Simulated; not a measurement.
Relaxed SnS2 (CdI2 type):

```yaml
crystal:
  lattice:
    - [7.25193, 0.00000, 0.00000]
    - [-1.81298, 3.14018, 0.00000]
    - [0.00000, 0.00000, 5.57353]
  atoms:
    - { symbol: Sn, position: [0.00000, 0.00000, 0.00000] }
    - { symbol: Sn, position: [0.50000, 0.00000, 0.00000] }
    - { symbol: S, position: [0.16667, 0.66667, 0.26441] }
    - { symbol: S, position: [0.66667, 0.66667, 0.26441] }
    - { symbol: S, position: [0.33333, 0.33333, 0.73559] }
    - { symbol: S, position: [0.83333, 0.33333, 0.73559] }
```

Two-dimensional scan of atom 1 (Sn, nearest neighbour S at 2.560 Å; its periodic images, 3.6 Å or more away, move with it): u runs along (1.000, 0.000, 0.000), v along (0.000, 0.000, 1.000) (Cartesian). Cell and other atoms are fixed.

These are PBEsol-D3(BJ) (plane waves to 420 eV, PAW, scalar-relativistic) values and carry that method's errors. k mesh 9×9×5 (Γ-centred), Fermi-Dirac smearing 0.05 eV. E stands for the smeared free energy. Points where atoms come too close for the PAW data are left out (x in tables, blank in figures). As the smearing reaches across the gap at some points, energies and forces of such displacements shift with the k mesh and the smearing. SnS2 was relaxed with its symmetry unable to fall. The PAW data are the program's earlier set. ΔE is measured from the undisplaced structure. Axes are in Å.

```json
[
 {"ΔE (meV/cell)": "v = -0.640", "u = -0.640": "x", "u = -0.320": "…", "u = 0.000": "2322", "u = 0.320": "3288", "u = 0.640": "x"},
 {"ΔE (meV/cell)": "v = -0.320", "u = -0.640": "4228", "u = -0.320": "…", "u = 0.000": "632", "u = 0.320": "1261", "u = 0.640": "…"},
 {"ΔE (meV/cell)": "v = 0.000", "u = -0.640": "…", "u = -0.320": "613", "u = 0.000": "0", "u = 0.320": "613", "u = 0.640": "…"},
 {"ΔE (meV/cell)": "v = 0.320", "u = -0.640": "…", "u = -0.320": "1261", "u = 0.000": "632", "u = 0.320": "…", "u = 0.640": "4228"},
 {"ΔE (meV/cell)": "v = 0.640", "u = -0.640": "x", "u = -0.320": "3288", "u = 0.000": "2322", "u = 0.320": "…", "u = 0.640": "x"}
]
```

Q: What belongs in the gaps?

A: 
- v = -0.640, u = -0.320: 3801
- v = -0.320, u = -0.320: 1562
- v = -0.320, u = 0.640: 3777
- v = 0.000, u = -0.640: 2629
- v = 0.000, u = 0.640: 2629
- v = 0.320, u = -0.640: 3777
- v = 0.320, u = 0.320: 1562
- v = 0.640, u = 0.320: 3801

(A displaced cell: forces are minus the slopes of the energy, force constants its curvatures, and phonons follow from these.)
